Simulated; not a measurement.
## Formation energy of Ra2Cd (space group I4/mmm, from a cell of Ba2Cd)

Method: PBEsol, scalar-relativistic; no spin polarisation; PAW, 600 eV, Γ-centred 10×10×10 mesh, 0.05 eV Gaussian smearing. The datasets are the program's generated set soft_2.

The cell came from substitution into a structure type; no database entry of this phase was matched, which doesn't show that none exists.

It takes space group I4/mmm (No. 139, tetragonal). Conventional cell: a = 4.324 Å, b = 4.324 Å, c = 15.286 Å, α = 90.00°, β = 90.00°, γ = 90.00°. Around Ra (site symmetry 4mm) lie 4 Cd at 3.68 Å and 1 Ra at 4.10 Å. Cd (site symmetry 4/mmm) is surrounded by 8 Ra at 3.68 Å. (Shells end 15 % past the nearest neighbour.)

The elements were computed in their standard states with the same datasets, cutoff and functional (metals past bismuth relaxed, though not below 94.5 % of their measured volumes, the rest of the way estimated from pressure and bulk modulus). Absolute energies hang on the potentials; compare differences alone.

Energy of the relaxed cell (3 atoms, smearing extrapolated to zero): -38555.299 eV. Elements, in eV/atom: Ra -15185.392, Cd -8184.066.

**Question.** What is the formation energy?

**Answer.** [-38555.299 − (2 × -15185.392 + 1 × -8184.066)] / 3 = -0.15 eV/atom, or -14 kJ per mole of atoms.

The value is for 0 K, without zero-point energy. A negative value shows stability against the elements alone, not against other compounds or structures.

These numbers lack spin–orbit coupling.

Time and hardware: the PBEsol single point behind this (3 atoms in its input) took 66 s of wall time on 4 threads (processor not recorded). The program was a development build.
